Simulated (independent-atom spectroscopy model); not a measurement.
Simulated ion backscattering from a thin film (Rutherford cross sections with L'Ecuyer screening, mean atomic weights, no energy loss or resonances); ideal resolution, and atoms about as light as the ion give no peak. Conditions: 2.3 MeV ⁴He ions, scattering angle 170°.

Q: Which composition gives this spectrum?

```
energy (keV)  relative intensity
        1803               100.0
        2072                40.1
```

In this model the signal per atom, relative to the largest, is 0.227 for the peak at 1803, 1.00 for the peak at 2072.

A. EuZn₅
B. EuZn₂
C. Eu₂Zn₁₁
D. EuZn₁₁

A: D. Assignments: 1803 Zn, 2072 Eu. Intensity over signal per atom gives Zn 100.0/0.227 ≈ 440, Eu 40.1/1.00 ≈ 40, in the ratio 11 : 1.
